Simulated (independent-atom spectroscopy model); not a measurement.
**Simulated characterisation of Y₂MgNi₂**

Density 5.263 g/cm³ (from a DFT-relaxed cell); formula mass 320 g/mol; mass fractions Y 55.6 %, Mg 7.6 %, Ni 36.7 %.

**Electron mean free paths.** Calculated: TPP-2M for λ, Dirac partial waves of free atoms for elastic scattering, and the effective attenuation length L = λ(1 − 0.738 ω), ω being the single-scattering albedo. The TPP-2M gap parameter is set to 0, which shortens the paths if the solid is an insulator. Both formulas are extrapolated above 2 keV.

TPP-2M valence count per formula unit: 28; free-electron plasmon energy 19.6 eV.

| energy (eV) | inelastic λ (nm) | elastic (nm) | transport (nm) | albedo | attenuation length (nm) |
| --- | --- | --- | --- | --- | --- |
| 500 | 1.21 | 0.671 | 2.77 | 0.304 | 0.939 |
| 700 | 1.54 | 0.809 | 4.02 | 0.277 | 1.23 |
| 1000 | 2.01 | 0.993 | 6.21 | 0.245 | 1.65 |
| 1200 | 2.31 | 1.11 | 7.88 | 0.227 | 1.93 |
| 1260 | 2.40 | 1.14 | 8.40 | 0.222 | 2.01 |
| 2000 | 3.46 | 1.50 | 15.7 | 0.181 | 2.99 |
| 2220 | 3.76 | 1.61 | 18.2 | 0.171 | 3.28 |
| 3000 | 4.79 | 1.94 | 28.1 | 0.146 | 4.28 |

**Photoelectron survey.** Peak areas are calculated for a homogeneous solid (computed cross sections, dipole angular factors, TPP-2M paths, tabulated binding energies of the elements, no chemical shifts). The TPP-2M gap parameter is set to 0, which shortens the paths if the solid is an insulator. At this photon energy non-dipole terms are ignored and TPP-2M is extrapolated. Listed are full shells bound by more than 14 eV, with kinetic energy above 150 eV and area above 1 % of the strongest (a doublet is listed only if both partners pass the cuts on binding and kinetic energy, and then whole if its stronger partner passes 1 %); Auger lines and the 2s levels of N, O and F are left out, and shallow levels are bands in real solids.

Conditions: photon energy 5414.7 eV, 90° between source and analyser.

| binding energy (eV) | assignment | relative intensity |
| --- | --- | --- |
| 23.1 | Y 4p3/2 | 2.5 |
| 24.4 | Y 4p1/2 | 1.4 |
| 43.8 | Y 4s | 2.9 |
| 66.2 | Ni 3p3/2 | 3.6 |
| 68.0 | Ni 3p1/2 | 1.9 |
| 88.6 | Mg 2s | 1.1 |
| 110.8 | Ni 3s | 6.6 |
| 155.8 | Y 3d5/2 | 3.2 |
| 157.7 | Y 3d3/2 | 2.3 |
| 298.8 | Y 3p3/2 | 19.2 |
| 310.6 | Y 3p1/2 | 10.5 |
| 392.0 | Y 3s | 17.9 |
| 852.7 | Ni 2p3/2 | 25.7 |
| 870.0 | Ni 2p1/2 | 13.7 |
| 1008.6 | Ni 2s | 38.6 |
| 1303.0 | Mg 1s | 15.6 |
| 2080.0 | Y 2p3/2 | 100.0 |
| 2156.0 | Y 2p1/2 | 53.7 |
| 2373.0 | Y 2s | 66.7 |
